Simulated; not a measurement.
### Question
Li (9R (Sm type), R-3m) is relaxed with r²SCAN+D4 in a plane-wave PAW code. What lattice parameters of the conventional cell result?

### Answer
a = 3.091 Å, c = 22.740 Å.

### Question
Give the free coordinates with the occupied sites.

### Answer
In one choice of origin and axes:

| atom | site | symmetry | x | y | z |
|---|---|---|---|---|---|
| Li | 6c | 3m | 0.0000 | 0.0000 | 0.2222 |
| Li | 3a | -3m | 0.0000 | 0.0000 | 0.0000 |

The workflow started from a Materials Project entry (that database holds measured and hypothetical structures alike); the Crystallography Open Database files this formula in space group No. 166, but the cells were not matched. It is not the phase usual at ambient conditions (space group No. 229). The r²SCAN+D4 relaxation kept the symmetry of its start; its stability against distortions is not shown here. The pairwise dispersion correction was not fitted to metals. Axis ratios of metals converge slowly with the k-mesh, so a and c are less sure than the volume.

Potentials: the later of the program's two PAW sets.
